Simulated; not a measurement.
Given:

TlCl:
```
CELL_PARAMETERS angstrom
      3.69413     0.00000     0.00000
      0.00000     3.69413     0.00000
      0.00000     0.00000     3.69413
ATOMIC_POSITIONS crystal
  Tl 0.00000 0.00000 0.00000
  Cl 0.50000 0.50000 0.50000
```

This is the LDA-relaxed structure.

### Question
All from the unnamed program at the LDA level (PAW), unless another level is named. Give the electronic dielectric constant ε∞ (DFPT).

### Answer
6.35.

### Question
And the Born charges (a third of the trace)?

### Answer
Tl +2.17, Cl -2.17 e.

### Question
Next, the static dielectric constant ε0 (ions relaxed, cell fixed)?

### Answer
43.9.

Space group Pm-3m (CsCl type). Symmetry was held in the LDA relaxation; phonons on a q-mesh show no instability. The volume moved by -15 % from the start of the relaxation. LDA typically underestimates volumes. Spin–orbit coupling is left out wherever it is not named.

Potentials: the later of the program's two PAW sets.
